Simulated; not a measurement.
## GaIr₃N: computed property card

GaIr$_{3}$N:
```cif
data_GaIr3N
_chemical_formula_sum 'Ga1 Ir3 N1'
_space_group_name_H-M_alt 'Pm-3m'
_space_group_IT_number 221
_space_group_name_Hall '-P 4 2 3'
_cell_length_a 4.04646
_cell_length_b 4.04646
_cell_length_c 4.04646
_cell_angle_alpha 90.000
_cell_angle_beta 90.000
_cell_angle_gamma 90.000
loop_
_atom_site_label
_atom_site_type_symbol
_atom_site_symmetry_multiplicity
_atom_site_Wyckoff_symbol
_atom_site_fract_x
_atom_site_fract_y
_atom_site_fract_z
_atom_site_occupancy
Ga1 Ga 1 a 0.00000 0.00000 0.00000 1
Ir1 Ir 3 c 0.00000 0.50000 0.50000 1
N1 N 1 b 0.50000 0.50000 0.50000 1
```

Space group Pm-3m (No. 221), anti-perovskite; conventional cell a = b = c = 4.0465 Å, α = β = γ = 90.00°.

Method: plane-wave PAW PBEsol. Structure relaxed to zero pressure with the same functional. Other levels are named where they apply.

Cell and energy:

```json
{
 "volume_per_atom": "13.25 Å³",
 "density": "16.55 g/cm³",
 "Formation energy from the elements (no fitted shifts)": "0.54 eV/atom"
}
```

Electronic structure:

```json
{
  "electronic_character": "metallic (no gap)",
  "Density of states at the Fermi level": "0.94 states/eV per atom (mean over ±0.08 eV)",
  "Gap with spin–orbit coupling": "none (metallic)"
}
```

Magnetism:

```json
{
 "magnetic_order": "non-magnetic (starting moments vanished)"
}
```

Mechanics:

```json
{
 "Bulk modulus (Birch–Murnaghan fit)": "272 GPa",
 "Pressure derivative B′": "4.9",
 "Elastic constants (relaxed ions, GPa)": "C11 = 375, C12 = 221, C44 = 22.1",
 "mechanical_stability": "stable (all eigenvalues of C positive)",
 "hill_bulk_and_shear_moduli": "272 and 37.4 GPa",
 "Young's modulus": "107 GPa",
 "Poisson's ratio": "0.43",
 "debye_temperature_from_the_elastic_constants": "215 K"
}
```

Phonons:

```json
{
  "highest_zone_centre_frequency": "298 cm⁻¹",
  "zone_centre_stability": "unstable, softest mode 200i cm⁻¹"
}
```

The start of the workflow was typed in or built on a structure type; neither database checked (COD, Materials Project) lists it. Whether it is the stable phase at ambient conditions was not checked. Symmetry was held in the PBEsol relaxation. The workflow began spin-polarised and lost its moments. The volume moved by 17 % from the start of the relaxation. Its formation energy is positive at this level, so the cell may be metastable or incomplete. As this level gives no gap, shear constants depend on the k-mesh and smearing (Fermi–Dirac, 0.1 eV here). As this level gives no gap, phonon frequencies hold no LO–TO term and depend on the k-mesh and smearing (Fermi–Dirac, 0.1 eV here). The references are the lowest solids computed at this level, not always the standard phases (solids in place of the gases). Spin–orbit coupling is left out wherever it is not named.

Potentials: the later of the program's two PAW sets.
